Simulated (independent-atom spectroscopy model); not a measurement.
Angle-resolved photoemission from 9.2 nm SiC on SiO₂

Calculated: angle-resolved photoelectron peak ratio of a uniform film on a substrate, with effective attenuation lengths from TPP-2M inelastic mean free paths (nominal band gaps) corrected for elastic scattering by the single-scattering albedo, Dirac-Hartree-Slater cross sections, magic-angle geometry in the dipole approximation. Angles are from the surface normal. Film SiC (3.1 g/cm³) on SiO₂ (2.2 g/cm³), photon energy 1486.7 eV, peaks C 1s (film) and O 1s (substrate).

Attenuation lengths: 2.34 nm for the film peak in the film, 1.92 nm for the substrate peak in the film and 2.59 nm in the substrate.

The ratio is R = R∞·[1 − exp(−d/(L_f cos θ))]/exp(−d/(L_s cos θ)), with L_f and L_s the first two lengths and R∞ = 0.3246 the ratio of the bulk signals, which holds the third.

```
emission angle (°)  film/substrate ratio
                 0                  37.9
                10                  40.9
                20                  51.7
                30                  80.1
                40                   165
                45                   279
```
